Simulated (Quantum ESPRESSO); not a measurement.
## GeGaAl2O5N (one run as intended and one with a planted mistake)

Computed values, not a measurement. The program is pw.x of Quantum ESPRESSO 7.5 (plane-wave density functional theory). The cell is made up: 10 atoms on a corundum lattice, with randomly drawn elements, strain and displacements, not relaxed. PseudoDojo standard norm-conserving files (v0.5 for PBE, v0.4.1 for LDA and PBEsol) set the functional; there is no spin polarisation, spin-orbit coupling or dispersion term, and the masses in the input are unused placeholders.

Intended input:

```
&control calculation='scf', pseudo_dir='./dojo.nc.sr.pbe.v0_5.standard.upf', outdir='./o', disk_io='low', tprnfor=.true., tstress=.true. /
&system ibrav=0, nat=10, ntyp=5, nbnd=40, ecutwfc=84.00895049, nosym=.true., tot_charge=0,
 occupations='smearing', smearing='fd', degauss=0.0018374661
/
&electrons conv_thr=7.350e-09, electron_maxstep=60, /
ATOMIC_SPECIES
Al 1.0 Al.upf
Ga 1.0 Ga.upf
Ge 1.0 Ge.upf
N 1.0 N.upf
O 1.0 O.upf
CELL_PARAMETERS angstrom
2.5157 1.4448 4.4627
-2.5124 1.4095 4.4721
-0.029 -2.868 4.4718
ATOMIC_POSITIONS angstrom
Ge -0.0535 -0.082 4.6903
Ga -0.0738 -0.0351 2.0318
Al 0.0283 0.0223 8.7484
Al -0.1236 -0.0257 11.4222
O -0.9766 1.4547 7.9107
O -0.7669 -1.6588 7.7737
O 1.7868 0.0904 7.8371
O 0.8541 -1.3928 5.6672
O 0.7616 1.5645 5.5801
N -1.7871 -0.0964 5.5562
K_POINTS automatic
5 5 5 1 1 1
```

The log is shortened where brackets say so; the opening notice, blank lines, dates and the lines on written files are dropped, and the path of the files is cut. It prints rydbergs, bohrs and kilobars, and counts compression as positive stress. Where no state is partly filled, the Fermi energy that it prints is only some level between the filled and the empty states on the mesh, and need not lie in the true gap.

Log of the intended run:

```
     Program PWSCF v.7.5
     Parallel version (MPI & OpenMP), running on       4 processor cores
     Number of MPI processes:                 4
     Threads/MPI process:                     1
     [start-up lines left out]
     bravais-lattice index     =            0
     lattice parameter (alat)  =      10.0586  a.u.
     unit-cell volume          =     651.2571 (a.u.)^3
     number of atoms/cell      =           10
     number of atomic types    =            5
     number of electrons       =        68.00
     number of Kohn-Sham states=           40
     kinetic-energy cutoff     =      84.0090  Ry
     charge density cutoff     =     336.0358  Ry
     scf convergence threshold =      7.3E-09
     mixing beta               =       0.7000
     number of iterations used =            8  plain     mixing
     Exchange-correlation= PBE
                           (   1   4   3   4   0   0   0)
     [axes and pseudopotential details left out]
   Cartesian axes
     site n.     atom                  positions (alat units)
         1        Ge     tau(   1) = (  -0.0100512  -0.0154055   0.8811765  )
         2        Ga     tau(   2) = (  -0.0138650  -0.0065943   0.3817185  )
         3        Al     tau(   3) = (   0.0053168   0.0041895   1.6435802  )
         4        Al     tau(   4) = (  -0.0232210  -0.0048283   2.1459126  )
         5        O      tau(   5) = (  -0.1834759   0.2732975   1.4861997  )
         6        O      tau(   6) = (  -0.1440791  -0.3116422   1.4604613  )
         7        O      tau(   7) = (   0.3356899   0.0169836   1.4723724  )
         8        O      tau(   8) = (   0.1604616  -0.2616682   1.0647087  )
         9        O      tau(   9) = (   0.1430834   0.2939259   1.0483450  )
        10        N      tau(  10) = (  -0.3357462  -0.0181109   1.0438549  )
     number of k points=    63  Fermi-Dirac smearing, width (Ry)=  0.0018
                       cart. coord. in units 2pi/alat
        k(    1) = (   0.0002218   0.0001204   0.1191084), wk =   0.0320000
        k(    2) = (   0.0021094  -0.2476622   0.1982640), wk =   0.0320000
     [further k points left out]
     Dense  grid:    67759 G-vectors     FFT dimensions: (  60,  60,  60)
     Estimated max dynamical RAM per process >     186.29 MB
     Estimated total dynamical RAM >     695.53 MB
     Initial potential from superposition of free atoms
     starting charge      67.9916, renormalised to      68.0000
     Starting wfcs are   50 randomized atomic wfcs
     total cpu time spent up to now is        4.5 secs
     per-process dynamical memory:   147.8 Mb
     Self-consistent Calculation
     iteration #  1     ecut=    84.01 Ry     beta= 0.70
     Davidson diagonalization with overlap
     ethr =  1.00E-02,  avg # of iterations =  2.8
     total cpu time spent up to now is       12.7 secs
     total energy              =    -526.54065609 Ry
     estimated scf accuracy    <       2.24869964 Ry
     iteration #  2     ecut=    84.01 Ry     beta= 0.70
     Davidson diagonalization with overlap
     ethr =  3.31E-03,  avg # of iterations =  2.6
     total cpu time spent up to now is       20.9 secs
     total energy              =    -527.19863514 Ry
     estimated scf accuracy    <       1.82388411 Ry
     [iterations 3 to 10 left out]
     iteration # 11     ecut=    84.01 Ry     beta= 0.70
     Davidson diagonalization with overlap
     ethr =  2.70E-10,  avg # of iterations =  3.0
     total cpu time spent up to now is       90.1 secs
     total energy              =    -527.53330757 Ry
     estimated scf accuracy    <       0.00000001 Ry
     iteration # 12     ecut=    84.01 Ry     beta= 0.70
     Davidson diagonalization with overlap
     ethr =  2.05E-11,  avg # of iterations =  2.0
     total cpu time spent up to now is       96.7 secs
     End of self-consistent calculation
     [lines on levels left out]
     the Fermi energy is    11.4880 ev
!    total energy              =    -527.53330757 Ry
     estimated scf accuracy    <          2.7E-09 Ry
     smearing contrib. (-TS)   =      -0.00000000 Ry
     internal energy E=F+TS    =    -527.53330757 Ry
     The total energy is F=E-TS. E is the sum of the following terms:
     one-electron contribution =    -200.86361043 Ry
     hartree contribution      =     155.55155569 Ry
     xc contribution           =    -138.69286005 Ry
     ewald contribution        =    -343.52839279 Ry
     convergence has been achieved in  12 iterations
     Forces acting on atoms (cartesian axes, Ry/au):
     atom    1 type  3   force =    -0.04462694    0.05850381    0.09203800
     atom    2 type  2   force =     0.04526476   -0.02342356   -0.10360165
     atom    3 type  1   force =    -0.00233550    0.00437631   -0.00103933
     atom    4 type  1   force =     0.05201325    0.00598536   -0.01545041
     atom    5 type  5   force =     0.00964015   -0.02692434   -0.00722342
     atom    6 type  5   force =    -0.02359198    0.07289132    0.06238619
     atom    7 type  5   force =    -0.04728638   -0.03851961    0.02797163
     atom    8 type  5   force =     0.07064274    0.00686382   -0.03029707
     atom    9 type  5   force =    -0.07980785   -0.00193256   -0.02453024
     atom   10 type  4   force =     0.02008774   -0.05782055   -0.00025370
     Total force =     0.249064     Total SCF correction =     0.000069
     Computing stress (Cartesian axis) and pressure
          total   stress  (Ry/bohr**3)                   (kbar)     P=      -18.71
  -0.00039065  -0.00010004   0.00016451          -57.47      -14.72       24.20
  -0.00010004  -0.00022400  -0.00000718          -14.72      -32.95       -1.06
   0.00016451  -0.00000718   0.00023315           24.20       -1.06       34.30
     init_run     :      4.01s CPU      4.17s WALL (       1 calls)
     electrons    :     91.81s CPU     92.14s WALL (       1 calls)
     forces       :      1.23s CPU      1.23s WALL (       1 calls)
     stress       :      4.16s CPU      4.16s WALL (       1 calls)
     [timing details left out]
     PWSCF        :   1m41.59s CPU   1m42.13s WALL
     JOB DONE.
```

A second run has one planted mistake: the smearing is too wide. The input lines that differ, file-writing options aside:

```
- &system ibrav=0, nat=10, ntyp=5, nbnd=40, ecutwfc=84.00895049, nosym=.true., tot_charge=0,
+ &system ibrav=0, nat=10, ntyp=5, nbnd=58, ecutwfc=84.00895049, nosym=.true., tot_charge=0,
-  occupations='smearing', smearing='fd', degauss=0.0018374661
+  occupations='smearing', smearing='fd', degauss=0.0463041459
```

Its log:

```
     Program PWSCF v.7.5
     Parallel version (MPI & OpenMP), running on       4 processor cores
     Number of MPI processes:                 4
     Threads/MPI process:                     1
     [start-up lines left out]
     bravais-lattice index     =            0
     lattice parameter (alat)  =      10.0586  a.u.
     unit-cell volume          =     651.2571 (a.u.)^3
     number of atoms/cell      =           10
     number of atomic types    =            5
     number of electrons       =        68.00
     number of Kohn-Sham states=           58
     kinetic-energy cutoff     =      84.0090  Ry
     charge density cutoff     =     336.0358  Ry
     scf convergence threshold =      7.3E-09
     mixing beta               =       0.7000
     number of iterations used =            8  plain     mixing
     Exchange-correlation= PBE
                           (   1   4   3   4   0   0   0)
     [axes and pseudopotential details left out]
   Cartesian axes
     site n.     atom                  positions (alat units)
         1        Ge     tau(   1) = (  -0.0100512  -0.0154055   0.8811765  )
         2        Ga     tau(   2) = (  -0.0138650  -0.0065943   0.3817185  )
         3        Al     tau(   3) = (   0.0053168   0.0041895   1.6435802  )
         4        Al     tau(   4) = (  -0.0232210  -0.0048283   2.1459126  )
         5        O      tau(   5) = (  -0.1834759   0.2732975   1.4861997  )
         6        O      tau(   6) = (  -0.1440791  -0.3116422   1.4604613  )
         7        O      tau(   7) = (   0.3356899   0.0169836   1.4723724  )
         8        O      tau(   8) = (   0.1604616  -0.2616682   1.0647087  )
         9        O      tau(   9) = (   0.1430834   0.2939259   1.0483450  )
        10        N      tau(  10) = (  -0.3357462  -0.0181109   1.0438549  )
     number of k points=    63  Fermi-Dirac smearing, width (Ry)=  0.0463
                       cart. coord. in units 2pi/alat
        k(    1) = (   0.0002218   0.0001204   0.1191084), wk =   0.0320000
        k(    2) = (   0.0021094  -0.2476622   0.1982640), wk =   0.0320000
     [further k points left out]
     Dense  grid:    67759 G-vectors     FFT dimensions: (  60,  60,  60)
     Estimated max dynamical RAM per process >     235.49 MB
     Estimated total dynamical RAM >     892.35 MB
     Initial potential from superposition of free atoms
     starting charge      67.9916, renormalised to      68.0000
     Starting wfcs are   50 randomized atomic wfcs +    8 random wfcs
     total cpu time spent up to now is        5.1 secs
     per-process dynamical memory:   188.4 Mb
     Self-consistent Calculation
     iteration #  1     ecut=    84.01 Ry     beta= 0.70
     Davidson diagonalization with overlap
     ethr =  1.00E-02,  avg # of iterations =  7.1
     total cpu time spent up to now is       21.2 secs
     total energy              =    -526.59844915 Ry
     estimated scf accuracy    <       2.17896329 Ry
     iteration #  2     ecut=    84.01 Ry     beta= 0.70
     Davidson diagonalization with overlap
     ethr =  3.20E-03,  avg # of iterations =  2.0
     total cpu time spent up to now is       32.5 secs
     total energy              =    -527.14040488 Ry
     estimated scf accuracy    <       1.97037845 Ry
     [iterations 3 to 9 left out]
     iteration # 10     ecut=    84.01 Ry     beta= 0.70
     Davidson diagonalization with overlap
     ethr =  5.91E-10,  avg # of iterations =  1.9
     total cpu time spent up to now is      114.2 secs
     total energy              =    -527.54472277 Ry
     estimated scf accuracy    <       0.00000007 Ry
     iteration # 11     ecut=    84.01 Ry     beta= 0.70
     Davidson diagonalization with overlap
     ethr =  1.00E-10,  avg # of iterations =  1.3
     total cpu time spent up to now is      123.2 secs
     End of self-consistent calculation
     [lines on levels left out]
     the Fermi energy is    11.7819 ev
!    total energy              =    -527.54472278 Ry
     estimated scf accuracy    <          2.5E-09 Ry
     smearing contrib. (-TS)   =      -0.04705147 Ry
     internal energy E=F+TS    =    -527.49767131 Ry
     The total energy is F=E-TS. E is the sum of the following terms:
     one-electron contribution =    -200.90929465 Ry
     hartree contribution      =     155.63195399 Ry
     xc contribution           =    -138.69193786 Ry
     ewald contribution        =    -343.52839279 Ry
     convergence has been achieved in  11 iterations
     Forces acting on atoms (cartesian axes, Ry/au):
     atom    1 type  3   force =    -0.03947561    0.05756925    0.08943705
     atom    2 type  2   force =     0.04283063   -0.02000361   -0.09933738
     atom    3 type  1   force =    -0.00420495    0.00032253   -0.00451590
     atom    4 type  1   force =     0.04847462    0.00259292   -0.01264713
     atom    5 type  5   force =     0.01953655   -0.02671426   -0.01119788
     atom    6 type  5   force =    -0.02899301    0.07791796    0.05740921
     atom    7 type  5   force =    -0.04957057   -0.04204793    0.02438419
     atom    8 type  5   force =     0.07268330   -0.00025372   -0.02457864
     atom    9 type  5   force =    -0.07617984    0.00575728   -0.02071600
     atom   10 type  4   force =     0.01489887   -0.05514042    0.00176247
     Total force =     0.243301     Total SCF correction =     0.000265
     Computing stress (Cartesian axis) and pressure
          total   stress  (Ry/bohr**3)                   (kbar)     P=       -0.29
  -0.00026239  -0.00007935   0.00013353          -38.60      -11.67       19.64
  -0.00007935  -0.00009901  -0.00000337          -11.67      -14.57       -0.50
   0.00013353  -0.00000337   0.00035540           19.64       -0.50       52.28
     init_run     :      4.77s CPU      4.94s WALL (       1 calls)
     electrons    :    115.67s CPU    118.08s WALL (       1 calls)
     forces       :      1.51s CPU      1.51s WALL (       1 calls)
     stress       :      5.26s CPU      5.26s WALL (       1 calls)
     [timing details left out]
     PWSCF        :   2m 7.45s CPU   2m10.09s WALL
     JOB DONE.
```

|  | intended run | run with the mistake |
| --- | --- | --- |
| free energy (eV) | -7177.456 | -7177.612 |
| smearing term -TS (eV) | 0.0000 | -0.6402 |
| pressure (GPa) | -1.87 | -0.03 |
| largest force component (eV/Å) | 2.664 | 2.554 |
| largest change of a force component (eV/Å) |  | 0.254 |
| iterations | 12 | 11 |

For scale, a rerun of the intended cell at a cutoff of 1437 eV and k mesh 7 x 7 x 7 moved values by no more than 0.003 eV in energy, 0.02 GPa in stress and 0.002 eV/Å in force. The number of bands, nbnd, was set by rule from the electron count and the smearing, so it follows the mistake.